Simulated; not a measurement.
Starting cell, HfS2 (CdI2 type):

```
HfS2
1.0
    3.54747     0.00000     0.00000
   -1.77374     3.07220     0.00000
    0.00000     0.00000     5.57681
Hf S
1 2
Direct
  0.00000   0.00000   0.00000
  0.33333   0.66667   0.26190
  0.66667   0.33333   0.73810
```

In each cell atom 3 (S, nearest neighbour Hf at 2.516 Å; its periodic images, 3.5 Å or more away, move with it) moves by s·(0.000, 0.000, 1.000) (along Cartesian z), the rest being held.

The numbers are results of PBEsol-D3(BJ) (plane waves to 420 eV, PAW, scalar-relativistic), not measurements. k mesh 9×9×5 (Γ-centred), Fermi-Dirac smearing 0.05 eV. E stands for the smeared free energy. Stress and pressure are positive under compression. F∥ is the force on the atom along that direction. HfS2 is run without spin polarisation. HfS2 was relaxed with its symmetry unable to fall. Spin-orbit coupling is left out, though Hf is heavy. ΔE is measured from the undisplaced structure.

| s (Å) | ΔE (eV/cell) | F∥ (eV/Å) | P (GPa) |
|---|---|---|---|
| -0.250 | [?] | 2.498 | -6.7 |
| -0.200 | [?] | 2.049 | -5.6 |
| -0.150 | 0.120 | 1.571 | -4.4 |
| -0.100 | 0.054 | 1.069 | -3.0 |
| -0.050 | 0.014 | 0.544 | -1.6 |
| 0.000 | 0.000 | 0.000 | 0.0 |
| 0.050 | 0.014 | -0.560 | 1.7 |
| 0.100 | 0.056 | -1.135 | 3.5 |
| 0.150 | 0.128 | -1.721 | 5.4 |
| 0.200 | [?] | -2.314 | 7.5 |
| 0.250 | [?] | -2.911 | 9.6 |

Problem. Some entries are withheld; supply them.

Solution. 
- -0.250, ΔE (eV/cell): 0.325
- -0.200, ΔE (eV/cell): 0.211
- 0.200, ΔE (eV/cell): 0.228
- 0.250, ΔE (eV/cell): 0.359

(A displaced cell: forces are minus the slopes of the energy, force constants its curvatures, and phonons follow from these.)
